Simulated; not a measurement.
GaCo4Ge3:
```cif
data_Co4GaGe3
_chemical_formula_sum 'Ga1 Co4 Ge3'
_space_group_name_H-M_alt 'P 1'
_space_group_IT_number 1
_cell_length_a 4.61076
_cell_length_b 4.61076
_cell_length_c 4.61076
_cell_angle_alpha 89.455
_cell_angle_beta 89.455
_cell_angle_gamma 89.455
loop_
_space_group_symop_operation_xyz
  'x, y, z'
loop_
_atom_site_label
_atom_site_type_symbol
_atom_site_fract_x
_atom_site_fract_y
_atom_site_fract_z
_atom_site_occupancy
Ga1 Ga 0.34181 0.34181 0.34181 1
Co1 Co 0.64023 0.64023 0.64023 1
Co2 Co 0.36369 0.86277 0.13195 1
Co3 Co 0.13195 0.36369 0.86277 1
Co4 Co 0.86277 0.13195 0.36369 1
Ge1 Ge 0.65525 0.16409 0.84019 1
Ge2 Ge 0.84019 0.65525 0.16409 1
Ge3 Ge 0.16409 0.84019 0.65525 1
```
The run is spin-polarised; directions of the spins, atom by atom: 0 ↑ ↑ ↑ ↑ 0 0 0.

This is the r²SCAN-relaxed structure.

All from r²SCAN in a plane-wave PAW code, unless another level is named. Predict the electronic character.

metallic (no gap).

And the formation energy from the elements (no fitted shifts)?

-0.088 eV/atom.

Next, the density of states at the Fermi level?

0.19 states/eV per atom (mean over ±0.08 eV).

Space group R3. The workflow started from a Materials Project entry (that database holds measured and hypothetical structures alike); the Crystallography Open Database copy checked does not list it. With Ga and Ge taken as one species the cell has the higher symmetry P2_13, so it may be an ordered model of a mixed-site phase. Whether it is the stable phase at ambient conditions was not checked. The r²SCAN relaxation kept the symmetry of its start; whether a distortion lowers the energy is not shown. Spin order of the final state: ferromagnetic, the only order run, not a proven ground state. Other orbital occupations within this spin state were not tried. The references are the lowest solids computed at this level, not always the standard phases. Scalar-relativistic: spin–orbit coupling is off unless named, which matters more the heavier the elements.

Potentials: the later of the program's two PAW sets.
